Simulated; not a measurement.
BaCu2S2 in space group I4/mmm (No. 139; Ba on 2a, Cu on 4d, S on 4e) at seven volumes, plane-wave PAW r²SCAN, shape and atoms relaxed at each. One row is withheld.

```tsv
V (Å³/atom)	P (GPa)	gap on the k-mesh (eV)
17.389	8.51	0.55
17.963	5.18	0.63
18.536	2.37	0.69
19.109	0.00	0.74
19.683	?	?
20.256	-3.68	0.82
20.829	-5.10	0.84
```

Q: Fit the shown pressures and predict the withheld one.

A: P = (3/2)B₀(x^(7/2) − x^(5/2))[1 + (3/4)(B′ − 4)(x − 1)] with x = (V₀/V)^(2/3). Least squares on the six rows gives V₀ = 19.110 Å³/atom, B₀ = 72.3 GPa, B′ = 4.66. At V = 19.683, x = 0.9805 and P = -1.99 GPa. The run itself gave -2.00 GPa.

Q: Do the same for the gap.

A: A parabola in y = ln(V/V₀) gives E_g = 0.74 + (1.6)y + (-5)y² eV; at y = 0.0295 that is 0.78 eV. The run gave 0.78 eV.

The first step of the workflow began from a Materials Project structure, measured or hypothetical; the Crystallography Open Database copy checked does not list it. COD files the formula under space group No. 33, 62, so this cell is another polymorph or a model. Its standing as an ambient phase is unchecked. The cell was relaxed with r²SCAN under the symmetry of its start; whether a distortion lowers the energy is not shown. No spin polarisation was allowed. Scalar-relativistic: spin–orbit coupling is off unless named, which matters more the heavier the elements.

Potentials: the later of the program's two PAW sets.
